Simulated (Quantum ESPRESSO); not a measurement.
```xyz
10
Lattice="0.0000 4.1053 4.1053 4.1053 0.0000 4.1053 4.1053 4.1053 0.0000" Properties=species:S:1:pos:R:3 pbc="T T T"
Sc     0.0000     0.0000     0.0000
Ta     4.1053     4.1053     4.1053
Pb     2.0526     2.0526     2.0526
Pb     6.1579     6.1579     6.1579
O      4.1053     4.1053     2.1034
O      4.1053     4.1053     6.1071
O      2.1034     4.1053     4.1053
O      6.1071     4.1053     4.1053
O      4.1053     2.1034     4.1053
O      4.1053     6.1071     4.1053
```
The geometry is a computed Materials Project entry, not a measured one. It is ScTa(PbO3)2 in Fm-3m; whether this form has been observed was not checked. Stability against distortions was not tested. Forces on the atoms reach 0.10 eV/Å at this level. The run has no spin polarisation.

A lattice sum over point charges, one formal value an element (Sc +3, Ta +5, Pb +2, O -2), with no Sternheimer factor, costs far less than a self-consistent run. Taken along the main axis of each site's self-consistent tensor, it gives:

```csv
site,"V along that axis, point charges (a.u.)"
"O (atoms 5, 6, 7, 8, 9, 10)",0.190
```

### Question
How do the values of the PAW reconstruction of the field gradient on a scalar-relativistic PBE ground state (a modified build of Quantum ESPRESSO, JTH datasets) compare?

### Answer
| site | Vzz, PAW (a.u.) | PAW over point charges |
|---|---|---|
| O | -0.150 | -0.8 |
Along that axis the sign differs on O.  Cores are frozen. Against all-electron runs on small test molecules, this scheme's |Vzz| missed by −2 to +6 % on O.
